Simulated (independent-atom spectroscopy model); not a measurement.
# Zr₂Rh: microprobe k-ratios

Material: Zr₂Rh, density 8.013 g/cm³ (from a cell in the Crystallography Open Database). Simulated microprobe data: single-scattering Monte Carlo (8000 tracks, Dirac elastic cross sections, Joy-Luo stopping), k-ratios against notional pure-element standards, absorption on the way out, no fluorescence or Coster-Kronig feeding. H to Be give no line.

Beam 15 keV at normal incidence, take-off angle 40°.

```
 line  mass share (%)  k-ratio  k / mass fraction  escaping fraction  mean depth (nm)
Zr Lα            63.9    0.620               0.97               0.80              210
Rh Lα            36.1    0.279               0.77               0.68              200
```

Run: 0.73 s of CPU time on 1 thread of Intel(R) Xeon(R) Processor @ 2.60GHz (shared host), peak memory 0.87 GiB. The time includes the standards where they had not yet been cached.
